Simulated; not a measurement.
Starting cell, TaC (rock salt):

```yaml
crystal:
  lattice:
    - [0.00000, 4.47586, 4.47586]
    - [2.23793, 2.23793, 4.47586]
    - [2.23793, 2.23793, 0.00000]
  atoms:
    - { symbol: C, position: [0.00000, 0.00000, 0.00000] }
    - { symbol: C, position: [0.50000, 0.00000, 0.00000] }
    - { symbol: Ta, position: [0.00000, 0.50000, 0.50000] }
    - { symbol: Ta, position: [0.50000, 0.50000, 0.50000] }
```

The atoms are displaced by Q × the pattern below (from a DFPT mode at X = (0.5, 0.5, 0.0), largest move 1; Q in Å), at fixed cell. (q is in reciprocal vectors of the primitive cell; the cell shown is doubled to hold the pattern.)

```json
[
 {"atom": "C1", "x": "0.000", "y": "0.000", "z": "1.000"},
 {"atom": "C2", "x": "0.000", "y": "0.000", "z": "-1.000"},
 {"atom": "Ta3", "x": "0.000", "y": "0.000", "z": "-0.018"},
 {"atom": "Ta4", "x": "0.000", "y": "0.000", "z": "0.018"}
]
```

Method: PBE (plane waves to 420 eV, PAW, scalar-relativistic). k mesh 18×18×18 (Γ-centred), Fermi-Dirac smearing 0.05 eV. The energy includes the smearing's −TS. With partly filled bands, energies and forces of such displacements shift with the k mesh and the smearing. Spin-orbit coupling is left out, though Ta is heavy. TaC is run without spin polarisation. TaC was relaxed with its symmetry unable to fall. ΔE is measured from the undisplaced structure. The last digit holds for this mesh only.

| Q (Å) | ΔE (meV/cell) |
|---|---|
| -0.1000 | 165.4 |
| -0.0833 | 114.6 |
| -0.0667 | 73.2 |
| -0.0500 | 41.1 |
| -0.0333 | withheld |
| -0.0167 | 4.6 |
| 0.0000 | 0.0 |
| 0.0167 | 4.6 |
| 0.0333 | withheld |
| 0.0500 | 41.1 |
| 0.0667 | 73.2 |
| 0.0833 | 114.6 |
| 0.1000 | 165.4 |

Q: Fit an even polynomial form (powers 2, 4) to the given rows and predict ΔE at Q = 0.0333.

A: Least squares on the 11 given rows: ΔE = (16410)·Q² + (13160)·Q⁴, in meV/cell with Q in Å; root-mean-square residual 0.05 meV/cell. At 0.0333 the fit gives 18.2 meV/cell; the calculation gives 18.3 meV/cell, so the interpolation is off by -0.1 (-0.5 %). The quadratic term alone would give 18.2 meV/cell.

(A displaced cell: forces are minus the slopes of the energy, force constants its curvatures, and phonons follow from these.)
